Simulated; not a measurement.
How far is this BP from the hull?

Level of theory: DFT PBE, scalar-relativistic, plane waves, PAW. Settings: cutoff 420 eV, Γ-centred meshes spaced at most about 0.3 Å⁻¹ (2π included), Gaussian smearing. No spin polarisation.

Formation energies are uncorrected and refer to the elements' standard structures at the same level. The references include black phosphorus.

These are static total energies at zero pressure. The reference form of P is held partly by dispersion forces, which this level lacks.

The competitors are the elements and 2 reference phases of this chemical system (from databases or known types: B6P, BP), relaxed at the same level; other known phases may be missing.

The candidate was reached from: 4-connected net, two elements alternating.

Space group Pm-3n (No. 223). a = 5.594 Å, b = 5.594 Å, c = 5.594 Å, α = 90.00°, β = 90.00°, γ = 90.00°
```csv
atom,site,symmetry,x,y,z
B,6d,-4m.2,0.7500,0.5000,0.0000
P,6c,-4m.2,0.5000,0.7500,0.0000
```

Task: Is it stable, and against what?

Result: Not the lowest form: another structure of the same formula lies lower. Its formation energy is -0.141 eV/atom. The lowest competing phase at this composition is this:

```csv
phase,space group,source,share of atoms,ΔE_f (eV/atom)
BP,F-43m (No. 216),Materials Project,1.0000,-0.429
```

The candidate lies 0.29 eV/atom above this phase. The candidate matches no cell in the subsets of the Crystallography Open Database and the Materials Project at hand. A phase this far over the hull is unlikely to be made.
